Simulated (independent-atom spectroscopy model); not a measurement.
**X-ray fluorescence of Th₂Si₃Cu**

Material: Th₂Si₃Cu, density 8.391 g/cm³ (from a DFT-relaxed cell). Calculated with the Sherman equation for a thick sample under monochromatic light: primary fluorescence only, ideal detector. Only a fixed set of main lines is modelled (Kα, Kβ; from Sc Lℓ, Lη, Lα, Lβ1-4,6,15, Lγ1-3; from Gd Mα and Mβ, which are rough), and Siegbahn partners within 80 eV are merged at their weighted mean. Lines under 1 keV or 0.3 % are left out.

Conditions: 8.048 keV photons, incidence 45°, take-off 45° from the surface.

```tsv
energy (keV)	assignment	relative intensity	depth (μm)
1.740	Si Kα1,2	3.8	0.36
2.996	Th Mα1,2	100.0	0.85
3.147	Th Mβ	72.7	0.93
```

The depth is the 1/e sampling depth of each line in this geometry.

No peak is listed for Cu: its lines are not excited, lie outside the range or fall under the cut.
